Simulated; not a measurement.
**Relaxation of Th2CN, step by step**

Computed with an electronic-structure code (plane waves, PAW, 420 eV cutoff): PBEsol, scalar-relativistic, no spin polarisation, 10×10×10 k-mesh, Gaussian smearing of 0.05 eV; PAW files: the program's generated set soft_2.

The chain of runs began from a structure of the Materials Project database, expanded in volume; all values here are this work's own. Such entries can be computed or ordered models and not known phases.

```yaml
crystal:
  lattice:
    - [1.8568141351, 1.0720321407, 5.983592499]
    - [-1.8568141351, 1.0720321407, 5.983592499]
    - [0.0, -2.1440642814, 5.983592499]
  atoms:
    - { symbol: C, position: [0.0, 0.0, 0.0] }
    - { symbol: "N", position: [0.5, 0.5, 0.5] }
    - { symbol: Th, position: [0.2492507031, 0.2492507031, 0.2492507031] }
    - { symbol: Th, position: [0.7507492969, 0.7507492969, 0.7507492969] }
basis:
  ecutwfc: 420
  ecutrho_ratio: 4
kpoints:
  mp_grid: { grid: [10, 10, 10] }
hamiltonian:
  xc: pbesol
scf:
  occupations: { method: gaussian, width: 0.05 }
output:
  forces: true
  stress: true
  eigenvalues: true
relax:
  f_tol: 0.01
  max_steps: 40
  cell: { stress_tol: 0.1, fix: [volume] }
```

Launched as:
```sh
dft run input.yaml --threads 4 --pin off --max-ram 4096MiB --backend cpu --events-out ev --progress --plain --runs-dir out
```

Positions (Å) and forces (eV/Å) at the first step:

```xyz
4
Lattice="1.857 1.072 5.984 -1.857 1.072 5.984 0.000 -2.144 5.984" Properties=species:S:1:pos:R:3:forces:R:3 pbc="T T T"
C     0.000    0.000    0.000    0.000    0.000    0.000
N     0.000    0.000    8.975    0.000    0.000    0.000
Th    0.000    0.000    4.474    0.000    0.000    0.015
Th    0.000    0.000   13.477    0.000    0.000   -0.015
```

Where does the relaxation end?

After 5 further evaluations the energy is 0.1 meV/atom lower and the largest force component 0.000 eV/Å; space group R-3m. The volume was held, and the pressure there is 0.4 GPa, so this isn't the equilibrium cell, whose volume is 17.9 against 17.9 Å³/atom here.
```xyz
4
Lattice="1.855 1.071 5.998 -1.855 1.071 5.998 0.000 -2.141 5.998" Properties=species:S:1:pos:R:3 pbc="T T T"
C     0.000    0.000    0.000
N     0.000    0.000    8.997
Th    0.000    0.000    4.486
Th    0.000    0.000   13.508
```

The course:

```tsv
step	E − E(end) (meV/atom)	largest force component (eV/Å)	P (GPa)	a (Å)	b (Å)	c (Å)	accepted
1	0.08	0.015	0.37	6.356	6.356	6.356	yes
2	0.33	0.065	0.45	6.394	6.394	6.394	no
3	0.01	0.012	0.39	6.369	6.369	6.369	yes
4	0.01	0.012	0.40	6.369	6.369	6.369	no
5	0.00	0.000	0.39	6.369	6.369	6.369	yes
6	0.00	0.000	0.39	6.369	6.369	6.369	yes
```

Late in the path the plane-wave basis is renewed for the changed cell, which shifts energy and pressure at the same geometry (Pulay error), so rows before the renewal hold an offset.

Step 4 in full:

```xyz
4
Lattice="1.855 1.071 5.998 -1.855 1.071 5.998 0.000 -2.141 5.998" Properties=species:S:1:pos:R:3:forces:R:3 pbc="T T T"
C     0.000    0.000    0.000    0.000    0.000    0.000
N     0.000    0.000    8.997    0.000    0.000    0.000
Th    0.000    0.000    4.487    0.000    0.000   -0.012
Th    0.000    0.000   13.507    0.000    0.000    0.012
```

Spin–orbit coupling, which matters for such heavy elements, is left out. The cell is a metal with an odd number of electrons, and spin polarisation wasn't tried.

Wall-clock times with 4 atoms in the input: PBEsol single point, 24 s; PBEsol fixed-volume relaxation, 35 s. They ran on 4 threads (processor not recorded). This isn't a like-for-like benchmark. The program was a development build.
